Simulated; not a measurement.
# Pressure against volume in ZrNbB4

The structure comes from a generated guess, relaxed at this level; another structure or a mixture of phases may lie lower.

These are results of DFT PBE, scalar-relativistic, plane waves, PAW, not measurements. Plane waves to 420 eV, a 12×12×8 mesh through Γ for the 6-atom cell and 0.10 eV Gaussian smearing; no spin polarisation.

```cif
data_structure
_symmetry_space_group_name_H-M 'Pmmm'
_symmetry_Int_Tables_number 47
_cell_length_a 3.1361
_cell_length_b 3.4334
_cell_length_c 5.4356
_cell_angle_alpha 90.000
_cell_angle_beta 90.000
_cell_angle_gamma 90.000
_cell_volume 58.53
loop_
_atom_site_label
_atom_site_type_symbol
_atom_site_symmetry_multiplicity
_atom_site_Wyckoff_symbol
_atom_site_fract_x
_atom_site_fract_y
_atom_site_fract_z
_atom_site_occupancy
Zr1 Zr 1 a 0.00000 0.00000 0.00000 1
Nb1 Nb 1 d 0.50000 0.00000 0.50000 1
B1 B 2 r 0.00000 0.50000 0.66440 1
B2 B 2 t 0.50000 0.50000 0.17004 1
```

The cell was set to several volumes, with shape and atoms relaxed at each where symmetry leaves them free. Pressure is positive in compression, and energies count from the lowest row. No row has a gap on its mesh.

```tsv
row	V (Å³/atom)	P (GPa)	ΔE (meV/atom)
1	8.584	42.83	140.5
2	8.876	?	?
3	9.169	18.18	31.5
4	9.462	8.40	7.4
5	9.754	-0.01	0.0
6	10.047	-7.24	6.8
7	10.340	-13.46	25.9
8	10.730	-20.40	67.5
```

Q: Find B = −V·ΔP/ΔV from rows 4 and 6 and from rows 1 and 3, and from the two its slope B′ and its value B0 at zero pressure.

A: Rows 4 and 6 give −(9.462 + 10.047)/2 × (-7.24 − (8.40))/(10.047 − 9.462) = 260.8 GPa at a mean pressure of 0.58 GPa. Rows 1 and 3 give −(8.584 + 9.169)/2 × (18.18 − (42.83))/(9.169 − 8.584) = 374.0 GPa at a mean pressure of 30.50 GPa. So B′ = (374.0 − 260.8)/(30.50 − (0.58)) = 3.78 and B0 = 260.8 − 3.78 × (0.58) = 258.6 GPa. A third-order Birch–Murnaghan fit to all the energies gives B0 = 259.5 GPa and B′ = 4.0.

Q: Estimate the pressure and energy of row 2.

A: From row 5, V0 = 9.754 × (1 + (-0.01)/258.6) = 9.754 Å³/atom. Murnaghan's form P = (B0/B′)·[(V0/V)^B′ − 1] gives (258.6/3.78) × [(9.754/8.876)^3.78 − 1] = 29.31 GPa; the computed pressure is 29.56 GPa, so the estimate is off by -0.25 GPa. The work of compression from row 3, with the mean of the two pressures, gives ΔE = 31.5 + (29.31 + 18.18)/2 × (9.169 − 8.876)/160.2 × 1000 = 74.9 meV/atom (1 eV/Å³ = 160.2 GPa); the computed value is 74.8 meV/atom.

All volumes keep the k mesh of the relaxed cell. This cell was reached by moving the atoms of another relaxed cell at random and relaxing again, last within the group found; it had no such test of its own.

Wall times with 6 atoms in the input, where recorded: PBE fixed-volume relaxation (7 runs), 28 to 75 s each; PBE cell relaxation, 89 s. They ran on one thread of AMD EPYC 9R45 (Zen 5) or Arm Neoverse V2. Launch command: `dft run input.yaml --threads 1 --pin off --max-ram 2560MiB --backend cpu --events-out ev --progress --plain --runs-dir out`. Each time covers all that its run computed. The hosts were shared, so the times are rough. The program was a development build.
